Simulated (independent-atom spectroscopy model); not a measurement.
Model calculation of the specular X-ray reflectivity by Parratt recursion with Névot-Croce roughness and Henke factors; no beam divergence or background; θ is the grazing angle of incidence, not 2θ. Photon energy 8047.8 eV (λ = 1.5406 Å).

Task: A film of WSe₂ lies on SrTiO₃ (density 5.12 g/cm³, roughness 0.29 nm). What thickness, density and surface roughness give this curve?

(θ (°), log₁₀ R): (0.100, -0.02), (0.150, -0.02), (0.200, -0.03), (0.250, -0.05), (0.300, -0.08), (0.350, -0.20), (0.400, -0.61), (0.450, -1.46), (0.500, -1.43), (0.550, -1.54), (0.600, -1.97), (0.650, -2.43), (0.700, -2.31), (0.750, -2.27), (0.800, -2.50), (0.850, -2.96), (0.900, -3.16), (0.950, -2.94), (1.000, -2.93), (1.050, -3.17), (1.100, -3.65), (1.150, -3.80), (1.200, -3.52), (1.250, -3.47), (1.300, -3.70), (1.350, -4.22), (1.400, -4.45), (1.450, -4.07), (1.500, -3.97), (1.550, -4.16), (1.600, -4.69), (1.650, -5.18), (1.700, -4.63), (1.750, -4.44), (1.800, -4.57), (1.850, -5.07), (1.900, -6.07), (1.950, -5.23), (2.000, -4.92), (2.050, -4.97), (2.100, -5.38), (2.150, -6.81), (2.200, -5.88), (2.250, -5.39), (2.300, -5.37), (2.350, -5.67), (2.400, -6.61), (2.450, -6.55), (2.500, -5.87), (2.550, -5.76), (2.600, -5.96), (2.650, -6.55), (2.700, -6.97), (2.750, -6.34), (2.800, -6.15), (2.850, -6.26), (2.900, -6.64), (2.950, -7.05), (3.000, -6.75), (3.050, -6.53)

Result: The curve was made with thickness 16.6 nm, density 8.05 g/cm³ and roughness 0.59 nm. In a fit the fringe spacing fixes the thickness, the fringe contrast, and the critical angle where the film's is the higher one, the density, and the decay at high angle the roughness. Three successive clear minima on this grid, from 2.4° to 2.95°, give λ/(2Δsin θ) ≈ 16 nm without a refraction correction.
